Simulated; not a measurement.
Name crystals whose computed values (plane-wave PAW PBEsol) fall in these windows: Θ_D (K) 200 to 280; G_Hill (GPa) 36 to 51.



| crystal | Θ_D (K) | G_Hill (GPa) |
|---|---|---|
| NiBi, NiAs type | 241 | 43.8 |
| Ce3Bi4Pd3, I-43d (Ce on 12a, Bi on 16c, Pd on 12b) | 219 | 39.0 |
| ScPt, CsCl type | 251 | 43.2 |
| LuSb, rock salt | 233 | 40.7 |
| YSb, rock salt | 267 | 37.3 |
Others may fit too.

The 4f shell is in the valence, and the state reached may lie above the lowest one. Standing as an ambient phase not checked: NiBi, NiAs type; Ce3Bi4Pd3, I-43d (Ce on 12a, Bi on 16c, Pd on 12b); ScPt, CsCl type; LuSb, rock salt; YSb, rock salt. All cells were relaxed under the symmetry of their starts (and spin orders); stability against distortions was not tested throughout. Rows with no word on spin ran without spin polarisation. No Hubbard U is applied. Spin–orbit coupling is left out wherever it is not named.

Potentials: the later of the program's two PAW sets.
